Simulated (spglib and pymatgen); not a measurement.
Space group C2/c (No. 15); a = 6.8900 Å, b = 5.8575 Å, c = 5.8812 Å, α = 90.00°, β = 121.70°, γ = 90.00°

```csv
atom,site,symmetry,x,y,z
P,8f,1,0.1859,0.1245,0.3340
Pd,4c,-1,0.2500,0.2500,0.0000
```

Expand the sites to the full conventional cell.

12 atoms, in fractional coordinates:

```json
[
 {"atom": "P", "x": "0.1859", "y": "0.1245", "z": "0.3340"},
 {"atom": "P", "x": "0.1859", "y": "0.8755", "z": "0.8340"},
 {"atom": "P", "x": "0.3141", "y": "0.3755", "z": "0.6660"},
 {"atom": "P", "x": "0.3141", "y": "0.6245", "z": "0.1660"},
 {"atom": "P", "x": "0.6859", "y": "0.3755", "z": "0.8340"},
 {"atom": "P", "x": "0.6859", "y": "0.6245", "z": "0.3340"},
 {"atom": "P", "x": "0.8141", "y": "0.1245", "z": "0.1660"},
 {"atom": "P", "x": "0.8141", "y": "0.8755", "z": "0.6660"},
 {"atom": "Pd", "x": "0.2500", "y": "0.2500", "z": "0.0000"},
 {"atom": "Pd", "x": "0.2500", "y": "0.7500", "z": "0.5000"},
 {"atom": "Pd", "x": "0.7500", "y": "0.2500", "z": "0.5000"},
 {"atom": "Pd", "x": "0.7500", "y": "0.7500", "z": "0.0000"}
]
```

Coordinates from mp-28266 of the Materials Project (computed, not measured). By spglib and pymatgen, symprec 0.01 Å.
